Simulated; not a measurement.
The relaxed structure here is a generated cell of Ge: the first start was made by placing the elements on the sites of a structure type, and the end was not matched to a known phase here, so it may be hypothetical. Known forms of Ge include space group No. 227.

A relaxed structure of Ge. Space group P6/mmm (No. 191), AFLOW prototype A_hP1_191_a (A_f, as in Sn). Level of theory: PBE (plane waves to 420 eV, PAW, scalar-relativistic).

```xyz
1
Lattice="2.8880 0.0000 0.0000 -1.4440 2.5011 0.0000 0.0000 0.0000 2.6772" Properties=species:S:1:pos:R:3 pbc="T T T"
Ge     0.0000     0.0000     0.0000
```

```yaml
volume_per_atom: 19.34 Å³
band_gap: no gap (metallic)
Density of states at the Fermi level: about 0.43 states/eV/atom (0.05 eV Fermi–Dirac broadening, 18×18×17 k-mesh)
shortest_distances: Ge–Ge 2.68 Å
k-mesh: 18×18×17
```

No spin polarisation in the result.

The run could not lose the symmetry of its start: the end is stationary, and may be a saddle point rather than a minimum.

It was reached from a disturbed copy of a different P6/mmm (No. 191) cell, the three-atom omega structure, against which it lies -0.08 eV/atom.
